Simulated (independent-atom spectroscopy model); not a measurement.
# X-ray reflectivity of TiO₂ / Si

Calculated: specular X-ray reflectivity by Parratt recursion with Névot-Croce roughness and Henke factors; no beam divergence or background; θ is the grazing angle of incidence, not 2θ. Photon energy 10000 eV; layers from the top.

```csv
layer,density (g/cm³),thickness (nm),roughness of its top (nm)
TiO₂,3.67,28.2,0.64
Si,2.33,substrate,0.17
```

(θ (°), log₁₀ R): (0.080, -0.01), (0.110, -0.02), (0.140, -0.03), (0.170, -0.04), (0.200, -0.08), (0.230, -0.37), (0.260, -1.31), (0.290, -1.13), (0.320, -1.78), (0.350, -1.99), (0.380, -1.80), (0.410, -2.16), (0.440, -2.77), (0.470, -2.41), (0.500, -2.41), (0.530, -2.89), (0.560, -3.24), (0.590, -2.84), (0.620, -2.89), (0.650, -3.43), (0.680, -3.66), (0.710, -3.23), (0.740, -3.29), (0.770, -3.85), (0.800, -4.09), (0.830, -3.60), (0.860, -3.63), (0.890, -4.19), (0.920, -4.55), (0.950, -3.95), (0.980, -3.93), (1.010, -4.46), (1.040, -5.08), (1.070, -4.29), (1.100, -4.22), (1.130, -4.69), (1.160, -5.74), (1.190, -4.64), (1.220, -4.48), (1.250, -4.88), (1.280, -6.81), (1.310, -4.99), (1.340, -4.75), (1.370, -5.06), (1.400, -6.93), (1.430, -5.35), (1.460, -5.00), (1.490, -5.22), (1.520, -6.36), (1.550, -5.71), (1.580, -5.26), (1.610, -5.39), (1.640, -6.16), (1.670, -6.04), (1.700, -5.51), (1.730, -5.56), (1.760, -6.10), (1.790, -6.28), (1.820, -5.76), (1.850, -5.73)

The reflectivity stays below one half from 0.23° on. Away from its ends the grid shows 14 minima deeper than 0.02 in log₁₀ R, and log₁₀ R is -5.7 at 1.85°.
